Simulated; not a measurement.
# fluorite-structured ThN2

Computed with an electronic-structure code (plane waves, PAW, 420 eV cutoff): PBEsol, scalar-relativistic, no spin polarisation, 10×10×10 k-mesh, Gaussian smearing of 0.05 eV. The datasets are the program's generated set soft_2.

```
CELL_PARAMETERS angstrom
0.00000 2.80847 2.80847
2.80847 0.00000 2.80847
2.80847 2.80847 0.00000
ATOMIC_POSITIONS crystal
Th 0.00000 0.00000 0.00000
N 0.25000 0.25000 0.25000
N 0.75000 0.75000 0.75000
```

The cell came from substitution into a structure type; whether the compound takes it is for experiment to say.

Cell and atoms are those of this level's equilibrium.

The cell has space group Fm-3m (read at 0.01 Å). In it the stress is 0.00, 0.00, 0.00, 0.00, 0.00, 0.00 GPa and the largest force component 0.000 eV/Å. Each change below starts from this cell, without further relaxation. Stress is in GPa, positive in compression, in the order xx, yy, zz, yz, xz, xy; energies are counted from the cell above and are free energies with the smearing's entropy, which match forces and stress in a metal.

What happens when atom 1 (Th) is moved by 0.02 Å along x?

The energy changes by 2.1 meV per cell, and the force on it along the shift is -0.207 eV/Å (−F/u = 10.36 eV/Å²). Stress: 0.09, 0.02, 0.02, 0.00, 0.00, 0.00.
| atom | Fx (eV/Å) | Fy | Fz |
| --- | --- | --- | --- |
| Th1 | -0.207 | 0.000 | 0.000 |
| N2 | 0.104 | 0.000 | 0.000 |
| N3 | 0.104 | 0.000 | 0.000 |
In a harmonic crystal the energy would rise by −½F·u = ½ × 10.36 × 0.02² eV = 2.1 meV, which matches.

What stress follows from an engineering strain of 1 % in xy, atoms carried along?

0.02, 0.02, 0.02, 0.00, 0.00, -1.01 GPa; the energy changes by 1.3 meV per cell.
| atom | Fx (eV/Å) | Fy | Fz |
| --- | --- | --- | --- |
| Th1 | 0.000 | 0.000 | 0.000 |
| N2 | 0.000 | 0.000 | -0.027 |
| N3 | 0.000 | 0.000 | 0.027 |
The change of the stress over the strain gives a clamped-atom stiffness of about 101 GPa for this component.
In a harmonic crystal the energy would rise by V(½Cε² − σ₀ε), with σ₀ the stress of the unstrained cell, = 1.4 meV, close to the run's value; the rest is anharmonic or numerical.

For elements this heavy, spin–orbit coupling would shift levels and gaps; it isn't included here.

Run times: 3 timed runs behind this (PBEsol single point; inputs of 3 atoms) took 1.5 to 2.1 s of wall time each, on 4 threads of Arm Neoverse V2. Launch command: `dft run input.yaml --threads 4 --pin off --max-ram 4096MiB --backend cpu --events-out ev --progress --plain --runs-dir out`. The hosts were shared, so the times are rough. The program was a development build.
